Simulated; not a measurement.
An input:

Input:
```yaml
crystal:
  lattice:
    - [1.4415603018, 0.8322852283, 7.2062225718]
    - [-1.4415603018, 0.8322852283, 7.2062225718]
    - [0.0, -1.6645704566, 7.2062225718]
  atoms:
    - { symbol: Ag, position: [0.0, 0.0, 0.0] }
    - { symbol: Ag, position: [0.7777037987, 0.7777037987, 0.7777037987] }
    - { symbol: Ag, position: [0.2222962013, 0.2222962013, 0.2222962013] }
kpoints:
  mp_grid: { grid: [16, 16, 16] }
hamiltonian:
  xc: r2scan
  pseudopotentials: { kind: paw }
scf:
  occupations: { method: gaussian, width: 0.1 }
relax:
  f_tol: 0.01
  max_steps: 60
  cell: { stress_tol: 0.015 }
output: { eigenvalues: true }
```

**Question.** How many symmetry operations and irreducible k-points will the run report?

**Answer.** 12 operations, 417 of 4096 k-points.

**Question.** With a cutoff of 500 eV, how many plane waves at Γ?

**Answer.** 1317.

It took very roughly 4 core-minutes on shared server cores.

Space group R-3m (9R (Sm type)). The workflow started from a Materials Project entry (that database holds measured and hypothetical structures alike); the Crystallography Open Database copy checked does not list it. It is not the phase usual at ambient conditions (space group No. 225). The cell was relaxed with r²SCAN under the symmetry of its start; its stability against distortions is not shown here. No spin polarisation was allowed.

Potentials: the later of the program's two PAW sets.

The program is a plane-wave DFT code.
